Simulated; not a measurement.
A starting guess for SrO:

```xyz
2
Lattice="0.0000 2.5807 2.5807 2.5807 0.0000 2.5807 2.5807 2.5807 0.0000" Properties=species:S:1:pos:R:3 pbc="T T T"
Sr     0.0000     0.0000     0.0000
O      2.5807     2.5807     2.5807
```

### Question
What pressure does PBE in a plane-wave PAW code find here?

### Answer
1.7 GPa.

### Question
Cell and atoms are relaxed under the start's symmetry. What changes?

### Answer
The volume grows by 1.9 % and the energy changes by -2 meV/atom; space group Fm-3m. Structure at the end of this first relaxation, on an 8×8×8 k-mesh:
```xyz
2
Lattice="0.0000 2.5972 2.5972 2.5972 0.0000 2.5972 2.5972 2.5972 0.0000" Properties=species:S:1:pos:R:3 pbc="T T T"
Sr     0.0000     0.0000     0.0000
O      2.5972     2.5972     2.5972
```

Symmetry was held in the PBE relaxation.

Potentials: the later of the program's two PAW sets.
